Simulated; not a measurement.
A starting guess for Pt:

```yaml
crystal:
  lattice:
    - [2.56452, 0.00000, 0.00000]
    - [0.00000, 2.56452, 0.00000]
    - [0.00000, 0.00000, 2.56452]
  atoms:
    - { symbol: Pt, position: [0.00000, 0.00000, 0.00000] }
```

Task: What pressure does plane-wave PAW r²SCAN find here?

Result: 10.3 GPa.

Task: Cell and atoms are relaxed under the start's symmetry. What changes?

Result: The volume grows by 4.6 % and the energy changes by -24 meV/atom; space group Pm-3m. Structure at the end of this first relaxation, on a 13 × 13 × 13 k-mesh:
```yaml
crystal:
  lattice:
    - [2.60365, 0.00000, 0.00000]
    - [0.00000, 2.60365, 0.00000]
    - [0.00000, 0.00000, 2.60365]
  atoms:
    - { symbol: Pt, position: [0.00000, 0.00000, 0.00000] }
```

A made-up cell: these elements were put on the sites of a structure type; neither database checked (COD, Materials Project) lists it. It is not the phase usual at ambient conditions (space group No. 225). Symmetry was held in the r²SCAN relaxation; its stability against distortions is not shown here. The run is not spin-polarised. Spin–orbit coupling is left out wherever it is not named.

Potentials: the earlier of the program's two PAW sets. The files were generated under PBE; for other functionals the program regenerates the frozen cores, and for LDA and PBEsol the local potential too.
